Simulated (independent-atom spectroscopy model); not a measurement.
# X-ray reflectivity of Bi₂Se₃ / CoSi₂ / La₂O₃ / SiC

Model calculation of the specular X-ray reflectivity by Parratt recursion with Névot-Croce roughness and Henke factors; no beam divergence or background; θ is the grazing angle of incidence, not 2θ. Photon energy 8047.8 eV; layers from the top.

```
 layer  density (g/cm³)  thickness (nm)  roughness of its top (nm)
Bi₂Se₃             6.59            2.54                       0.34
 CoSi₂             4.81            5.67                       0.14
 La₂O₃             6.04              15                       0.79
   SiC             3.21       substrate                        0.2
```

| θ (°) | log₁₀ R |
| --- | --- |
| 0.09 | -0.02 |
| 0.13 | -0.03 |
| 0.17 | -0.05 |
| 0.21 | -0.07 |
| 0.25 | -0.10 |
| 0.29 | -0.18 |
| 0.33 | -0.42 |
| 0.37 | -1.24 |
| 0.41 | -1.36 |
| 0.45 | -1.51 |
| 0.49 | -2.03 |
| 0.53 | -1.86 |
| 0.57 | -1.74 |
| 0.61 | -1.96 |
| 0.65 | -2.35 |
| 0.69 | -2.32 |
| 0.73 | -2.22 |
| 0.77 | -2.37 |
| 0.81 | -2.80 |
| 0.85 | -2.99 |
| 0.89 | -2.75 |
| 0.93 | -2.74 |
| 0.97 | -3.02 |
| 1.01 | -3.37 |
| 1.05 | -3.15 |
| 1.09 | -3.00 |
| 1.13 | -3.11 |
| 1.17 | -3.48 |
| 1.21 | -3.71 |
| 1.25 | -3.46 |
| 1.29 | -3.39 |
| 1.33 | -3.63 |
| 1.37 | -4.18 |
| 1.41 | -4.13 |
| 1.45 | -3.81 |
| 1.49 | -3.83 |
| 1.53 | -4.22 |
| 1.57 | -4.74 |
| 1.61 | -4.26 |
| 1.65 | -4.05 |

The reflectivity stays below one half from 0.33° on. Away from its ends the grid shows 7 minima deeper than 0.02 in log₁₀ R, and log₁₀ R is -4.1 at 1.65°.
